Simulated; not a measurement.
Q: Name crystals whose computed values (PBEsol in a plane-wave PAW code) fall in these windows: ε∞ 4.4 to 5.9; G_Hill (GPa) 35 to 44; ε0 13 to 17.

A: 

| crystal | ε∞ | G_Hill (GPa) | ε0 |
|---|---|---|---|
| CdWO4, P2/c (Cd on 2f, W on 2e, O on 4g, O on 4g) | 5.09 | 40.2 | 15.1 |
Others may fit too.

Standing as an ambient phase not checked: CdWO4, P2/c (Cd on 2f, W on 2e, O on 4g, O on 4g). The cell was relaxed under the symmetry of its start. Rows with no word on spin ran without spin polarisation. Spin–orbit coupling is left out wherever it is not named.

Potentials: the later of the program's two PAW sets.
